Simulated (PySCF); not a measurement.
## Ga2(mu-Cl)2(Me)4, the chloride-bridged dimer of dimethylgallium chloride, C4H12Cl2Ga2 (SMILES, written without the bridging bonds: [CH3][Ga]([CH3])[Cl].[CH3][Ga]([CH3])[Cl]): values from several kinds of calculation

**Molecular properties.** Dipole moment: 0.02 D (CAM-B3LYP/def2-SVP, PySCF) [1]. Dipole moment: 0.02 D (PBE/def2-SVP, PySCF) [1]. Highest occupied level: -8.92 eV (CAM-B3LYP/def2-SVP, PySCF) [1]. Highest occupied level: -6.34 eV (PBE/def2-SVP, PySCF) [1]. Mean static polarisability: 112 bohr³ (CAM-B3LYP/def2-SVP, PySCF) [1]. Mean static polarisability: 117 bohr³ (PBE/def2-SVP, PySCF) [1]. Orbital gap: 10.23 eV (CAM-B3LYP/def2-SVP, PySCF) [1]. Orbital gap: 5.87 eV (PBE/def2-SVP, PySCF) [1].

[1] gas phase, geometry PBE0-D3(BJ)/def2-SVP. The two halves of the ring dimer are equivalent, and its ideal symmetric form has no dipole moment; the 0.02 D comes from a slight asymmetry left in the geometry.

Read each number with its level of theory.
